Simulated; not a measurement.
Input:

Input:
```yaml
crystal:
  lattice:
    - [2.3826594015, -2.3459614664, 0.0]
    - [2.3826594015, 2.3459614664, 0.0]
    - [0.0, 0.0, 4.542899732]
  atoms:
    - { symbol: H, position: [0.9455311099, 0.0544688901, 0.0592910306] }
    - { symbol: H, position: [0.0544688901, 0.9455311099, 0.9407089694] }
    - { symbol: H, position: [0.5544688901, 0.4455311099, 0.5592910306] }
    - { symbol: H, position: [0.4455311099, 0.5544688901, 0.4407089694] }
kpoints:
  mp_grid: { grid: [8, 8, 6] }
hamiltonian:
  xc: r2scan
  dispersion: d4
  pseudopotentials: { paw: { folder: ./paw }, kind: paw }
scf:
  occupations: { method: gaussian, width: 0.01 }
relax:
  f_tol: 0.01
  max_steps: 60
  cell: { stress_tol: 0.015 }
output: { eigenvalues: true }
```

Output (shortened):

```
Pseudopotential: H, paw, valence charge 1
Functional definition: r2SCAN
Crystal: 4 atoms, lattice volume = 50.786 Å³
Basis set: ecut = 500 eV, 1281 PW (Γ), exchange–correlation on 100×100×144 points (64 copies of the dense FFT grid, shifted against one another)
Bands: 6, of which v1, the nominal top of the filled ones, is band 2 counted from 1 (1 counted from 0)
Symmetry: 8 space group operations
Space group: Cmce (ITA 64), of the structure as read, at distance tolerance 3.7e-5 Å
k-points: 84 of 384
SCF iter   1: F=—  HF=-64.751924 eV  |F-HF|=—  |Δ(HF+E_count)|=         —  Δρ=8.41e-2  dr2=2.72e0  dr2_τ=4.31e-2  ethr=3.10e-3  ⟨swp⟩=4.2  Hψ=4085  notcnv=0
preconditioner: auto → none
SCF iter   2: F=—  HF=-63.936523 eV  |F-HF|=—  |Δ(HF+E_count)|=   8.15e-1  Δρ=3.37e-2  dr2=4.45e-1  dr2_τ=1.83e-2  ethr=3.10e-3  ⟨swp⟩=2.6  Hψ=1680  notcnv=0
SCF iter   3: F=—  HF=-63.805514 eV  |F-HF|=—  |Δ(HF+E_count)|=   1.31e-1  Δρ=1.42e-3  dr2=3.95e-4  dr2_τ=5.41e-5  ethr=3.10e-3  ⟨swp⟩=2.1  Hψ=1011  notcnv=0
SCF iter   4: F=—  HF=-63.805998 eV  |F-HF|=—  |Δ(HF+E_count)|=   4.84e-4  Δρ=1.67e-4  dr2=1.40e-5  dr2_τ=6.78e-7  ethr=9.88e-6  ⟨swp⟩=2.2  Hψ=1002  notcnv=0
SCF iter   5: F=—  HF=-63.806032 eV  |F-HF|=—  |Δ(HF+E_count)|=   3.35e-5  Δρ=1.86e-5  dr2=1.39e-7  dr2_τ=8.82e-9  ethr=3.49e-7  ⟨swp⟩=2.0  Hψ=1008  notcnv=0
SCF iter   6: F=-63.806032 eV  HF=-63.806032 eV  |F-HF|=8.77e-10  |Δ(HF+E_count)|=   4.29e-7  Δρ=9.93e-7  dr2=3.01e-10  dr2_τ=3.24e-11  ethr=2.50e-9  ⟨swp⟩=5.1  Hψ=2809  notcnv=0
SCF 1 converged in 6 iterations: F = -63.806032 eV  dr2 = 3.01e-10
relax step   1: F+E_penalty+E_count = -63.80603198 eV  Δ(F+E_penalty+E_count) = +0.000e0 eV  max|allowed force component| = 1.140e-3 eV/Å  Δτ_max = 0.0000 Å  P = +0.002 GPa  Ω = 50.786 Å³  (6 SCF iters, dr2 threshold 1.00e-7 eV, accepted)
Crystal: 4 atoms, lattice volume = 50.788 Å³
iter 1 solved again at ethr=1.07e-8 eV; its pass at ethr=3.10e-3 eV (dr2=4.27e-7 eV) is discarded
SCF iter   1: F=—  HF=-63.806044 eV  |F-HF|=—  |Δ(HF+E_count)|=         —  Δρ=6.44e-5  dr2=4.25e-7  dr2_τ=2.13e-7  ethr=1.07e-8  ⟨swp⟩=2.1  Hψ=5075  notcnv=0
preconditioner: auto → none
SCF iter   2: F=—  HF=-63.806041 eV  |F-HF|=—  |Δ(HF+E_count)|=   2.60e-6  Δρ=3.38e-5  dr2=1.19e-7  dr2_τ=2.76e-8  ethr=1.06e-8  ⟨swp⟩=2.0  Hψ=1008  notcnv=0
SCF iter   3: F=-63.806041 eV  HF=-63.806041 eV  |F-HF|=9.85e-9  |Δ(HF+E_count)|=   4.24e-7  Δρ=9.04e-7  dr2=3.25e-10  dr2_τ=5.36e-11  ethr=4.90e-11  ⟨swp⟩=3.0  Hψ=1757  notcnv=0
SCF 2 converged in 3 iterations: F = -63.806041 eV  dr2 = 3.25e-10
relax step   2: F+E_penalty+E_count = -63.80604136 eV  Δ(F+E_penalty+E_count) = -9.373e-6 eV  max|allowed force component| = 3.764e-4 eV/Å  Δτ_max = 0.0006 Å  P = +0.001 GPa  Ω = 50.788 Å³  energy of the carried Pulay correction = -3.876e-8 eV  (3 SCF iters, …
Crystal: 4 atoms, lattice volume = 50.817 Å³
Basis set: ecut = 500 eV, 1265 PW (Γ), exchange–correlation on 100×100×144 points (64 copies of the dense FFT grid, shifted against one another)
iter 1 solved again at ethr=1.03e-5 eV; its pass at ethr=3.10e-3 eV (dr2=4.11e-4 eV) is discarded
SCF iter   1: F=—  HF=-63.807426 eV  |F-HF|=—  |Δ(HF+E_count)|=         —  Δρ=2.02e-3  dr2=4.11e-4  dr2_τ=2.09e-4  ethr=1.03e-5  ⟨swp⟩=1.4  Hψ=5616  notcnv=0
preconditioner: auto → none
SCF iter   2: F=—  HF=-63.805810 eV  |F-HF|=—  |Δ(HF+E_count)|=   1.62e-3  Δρ=1.06e-3  dr2=1.17e-4  dr2_τ=2.68e-5  ethr=1.03e-5  ⟨swp⟩=3.0  Hψ=1344  notcnv=0
SCF iter   3: F=—  HF=-63.806218 eV  |F-HF|=—  |Δ(HF+E_count)|=   4.09e-4  Δρ=2.67e-5  dr2=2.40e-7  dr2_τ=5.23e-8  ethr=2.92e-6  ⟨swp⟩=2.0  Hψ=1013  notcnv=0
SCF iter   4: F=—  HF=-63.806226 eV  |F-HF|=—  |Δ(HF+E_count)|=   7.23e-6  Δρ=2.41e-6  dr2=1.58e-9  dr2_τ=3.24e-10  ethr=6.00e-9  ⟨swp⟩=2.0  Hψ=1008  notcnv=0
SCF iter   5: F=-63.806226 eV  HF=-63.806226 eV  |F-HF|=2.51e-10  |Δ(HF+E_count)|=   7.69e-9  Δρ=3.86e-7  dr2=4.65e-11  dr2_τ=5.33e-12  ethr=3.79e-11  ⟨swp⟩=5.0  Hψ=2680  notcnv=0
SCF 3 converged in 5 iterations: F = -63.806226 eV  dr2 = 4.65e-11
relax step   3: F+E_penalty+E_count = -63.80622572 eV  Δ(F+E_penalty+E_count) = -1.844e-4 eV  max|allowed force component| = 2.530e-3 eV/Å  Δτ_max = 0.0189 Å  P = +0.004 GPa  Ω = 50.817 Å³  energy of the carried Pulay correction = +4.355e-6 eV  (5 SCF iters, …
Crystal: 4 atoms, lattice volume = 50.810 Å³
Basis set: ecut = 500 eV, 1273 PW (Γ), exchange–correlation on 100×100×144 points (64 copies of the dense FFT grid, shifted against one another)
iter 1 solved again at ethr=6.10e-7 eV; its pass at ethr=3.10e-3 eV (dr2=2.44e-5 eV) is discarded
SCF iter   1: F=—  HF=-63.806351 eV  |F-HF|=—  |Δ(HF+E_count)|=         —  Δρ=4.93e-4  dr2=2.48e-5  dr2_τ=1.25e-5  ethr=6.10e-7  ⟨swp⟩=2.0  Hψ=5277  notcnv=0
preconditioner: auto → none
SCF iter   2: F=—  HF=-63.806212 eV  |F-HF|=—  |Δ(HF+E_count)|=   1.40e-4  Δρ=2.60e-4  dr2=7.08e-6  dr2_τ=1.56e-6  ethr=6.10e-7  ⟨swp⟩=2.0  Hψ=1008  notcnv=0
SCF iter   3: F=—  HF=-63.806236 eV  |F-HF|=—  |Δ(HF+E_count)|=   2.47e-5  Δρ=7.60e-6  dr2=1.92e-8  dr2_τ=3.32e-9  ethr=1.77e-7  ⟨swp⟩=2.0  Hψ=1008  notcnv=0
SCF iter   4: F=—  HF=-63.806237 eV  |F-HF|=—  |Δ(HF+E_count)|=   7.16e-7  Δρ=7.06e-7  dr2=1.38e-10  dr2_τ=3.50e-11  ethr=4.79e-10  ⟨swp⟩=2.0  Hψ=696  notcnv=0
SCF iter   5: F=-63.806237 eV  HF=-63.806237 eV  |F-HF|=3.88e-11  |Δ(HF+E_count)|=   4.59e-9  Δρ=8.51e-8  dr2=1.58e-12  dr2_τ=4.44e-13  ethr=1.00e-12  ⟨swp⟩=6.9  Hψ=2795  notcnv=0
SCF 4 converged in 5 iterations: F = -63.806237 eV  dr2 = 1.58e-12
relax step   4: F+E_penalty+E_count = -63.80623700 eV  Δ(F+E_penalty+E_count) = -1.129e-5 eV  max|allowed force component| = 2.829e-3 eV/Å  Δτ_max = 0.0045 Å  P = +0.004 GPa  Ω = 50.810 Å³  energy of the carried Pulay correction = +7.944e-6 eV  (5 SCF iters, accepted)
Crystal: 4 atoms, lattice volume = 50.810 Å³
iter 1 solved again at ethr=3.63e-8 eV; its pass at ethr=3.10e-3 eV (dr2=1.45e-6 eV) is discarded
SCF iter   1: F=—  HF=-63.806085 eV  |F-HF|=—  |Δ(HF+E_count)|=         —  Δρ=1.25e-4  dr2=2.25e-7  dr2_τ=5.80e-8  ethr=3.63e-8  ⟨swp⟩=2.9  Hψ=5805  notcnv=0
preconditioner: auto → none
SCF iter   2: F=—  HF=-63.806196 eV  |F-HF|=—  |Δ(HF+E_count)|=   1.11e-4  Δρ=6.26e-5  dr2=4.29e-8  dr2_τ=1.59e-6  ethr=5.63e-9  ⟨swp⟩=2.0  Hψ=1008  notcnv=0
SCF iter   3: F=—  HF=-63.806251 eV  |F-HF|=—  |Δ(HF+E_count)|=   5.55e-5  Δρ=1.91e-5  dr2=7.92e-9  dr2_τ=1.44e-7  ethr=1.07e-9  ⟨swp⟩=2.0  Hψ=1008  notcnv=0
SCF iter   4: F=—  HF=-63.806257 eV  |F-HF|=—  |Δ(HF+E_count)|=   6.17e-6  Δρ=2.65e-6  dr2=5.25e-10  dr2_τ=2.50e-9  ethr=1.98e-10  ⟨swp⟩=2.0  Hψ=872  notcnv=0
SCF iter   5: F=—  HF=-63.806258 eV  |F-HF|=—  |Δ(HF+E_count)|=   1.25e-7  Δρ=2.24e-7  dr2=1.45e-11  dr2_τ=1.06e-11  ethr=1.31e-11  ⟨swp⟩=2.0  Hψ=672  notcnv=0
SCF iter   6: F=-63.806258 eV  HF=-63.806258 eV  |F-HF|=6.26e-12  |Δ(HF+E_count)|=  6.70e-10  Δρ=2.98e-8  dr2=4.82e-13  dr2_τ=3.51e-14  ethr=1.00e-12  ⟨swp⟩=5.0  Hψ=1425  notcnv=0
SCF 5 converged in 6 iterations: F = -63.806258 eV  dr2 = 4.82e-13
relax step   5: F+E_penalty+E_count = -63.80625761 eV  Δ(F+E_penalty+E_count) = -2.061e-5 eV  max|allowed force component| = 2.941e-3 eV/Å  Δτ_max = 0.0000 Å  P = +0.005 GPa  Ω = 50.810 Å³  stress off target by 1.36e-2 GPa  SCF on the basis re-selected at …
basis re-selected at this cell: Δ(F+E_penalty+E_count) = -2.061e-5 eV, ΔP = +0.001 GPa vs the last step
the relaxation is at rest under the 8 symmetry operations that the run kept from its start: a minimum is not shown …
SCF converged after 6 iterations
Free energy (F): -63.806258 eV
Harris-Foulkes:  -63.806258 eV  (|F-HF|=6.26e-12)
Internal energy: -63.806258 eV  (E = F + TS)
E sigma→0 (E₀):  -63.806258 eV
Fermi energy:    -3.815292 eV
--- Per-component energies (eV) ---
  E_band       = -37.748679
  E_kinetic    = 53.571078
  E_local      = -87.531487  (includes V_loc(G=0)·N_el)
  E_nonlocal   = 2.780752
  E_hartree    = 21.966924
  E_xc         = -35.318089
  E_vxc        = -49.675286  (∫ρ·V_xc dr)
  E_paw        = -2.704955  (= ΣΔE_a)
  E_vpaw       = -3.588196  (= ΣTr[D̂ρ^β])
  E_aug_tail   = -0.000261  (compensation charges beyond the density's cutoff)
  E_vtau       = 2.760868  (kinetic-family band-sum trace: ∫τ·v_τ [+ j·A + Jᵃ·Aᵃ] dr)
  E_ewald      = -16.538835
  E_disp       = -0.031385  (pairwise vdW)
  E_smearing   =  0.000000  (= −TS)
  E_closure    =  0.000000  (closes the sum)
  Σ components = -63.806258   (vs F -63.806258, Δ=0.00e0)
  [band-id]    e_kinetic+e_local+e_nonlocal+2·e_hartree+e_vxc+e_vpaw+e_augmentation_tail+e_vtau = -37.748683   (vs E_band -37.748679, Δ=-4.43e-6)
--- Forces (eV/Å), atoms counted from 1 ---
  atom   1  H      0.00000000     0.00294060     0.00275233
  atom   2  H      0.00000000    -0.00294060    -0.00275233
  atom   3  H      0.00000000    -0.00294060     0.00275233
  atom   4  H      0.00000000     0.00294060    -0.00275233
  max |Σ_I F_I| component: 8.67e-19 eV/Å
--- Stress (GPa, compression-positive) ---
       -0.004844       0.000000       0.000000
        0.000000       0.005718       0.000000
        0.000000       0.000000       0.013595
  P = ⅓ Tr σ = 0.0048 GPa (0.048 kbar)
--- Band table (eV; the first three rows and the last of 84) ---
  k-point 0: bands = ["-10.7405", "-8.9430", "2.1542", "5.6118", "6.4751", "7.9758"]
  k-point 1: bands = ["-10.6384", "-9.0869", "2.2470", "4.9750", "6.9832", "8.4873"]
  k-point 2: bands = ["-10.3487", "-9.4587", "2.5710", "4.0193", "7.7551", "9.3331"]
  k-point 83: bands = ["-8.9795", "-8.9795", "3.4340", "3.4340", "5.0518", "5.0518"]
--- Relaxed structure (4 steps of the walk, 4 accepted, 1 SCFs on fresh bases) ---
  F+E_penalty+E_count = -63.80625761 eV   max|allowed force component| = 2.941e-3 eV/Å   (the final SCF, on the basis selected at the relaxed cell)
  cell:  # Å, volume = 50.8102 Å³
    - [2.3768297541657626, -2.2959465215367607, 0.0]
    - [2.3768297541657626, 2.2959465215367607, 0.0]
    - [0.0, 0.0, 4.655443984628763]
  atoms:
    - { symbol: H, position: [0.941945637099098, 0.05805436290090199, 0.055506115266388954] }
    - { symbol: H, position: [0.05805436290090199, 0.941945637099098, 0.9444938847336111] }
    - { symbol: H, position: [0.5580543629009019, 0.44194563709909807, 0.5555061152663889] }
    - { symbol: H, position: [0.44194563709909807, 0.5580543629009019, 0.444493884733611] }
```

Cost: very roughly 18 core-seconds on shared cores.

The first step of the workflow began from a Materials Project structure, measured or hypothetical; the Crystallography Open Database copy checked does not list it. It is not the usual solid phase (space group No. 194). The r²SCAN+D4 relaxation kept the symmetry of its start; whether a distortion lowers the energy is not shown. The substance is a gas or liquid at ambient conditions.

Potentials: the earlier of the program's two PAW sets. The files were generated under PBE; for other functionals the program regenerates the frozen cores, and for LDA and PBEsol the local potential too.

The program is a plane-wave DFT code.
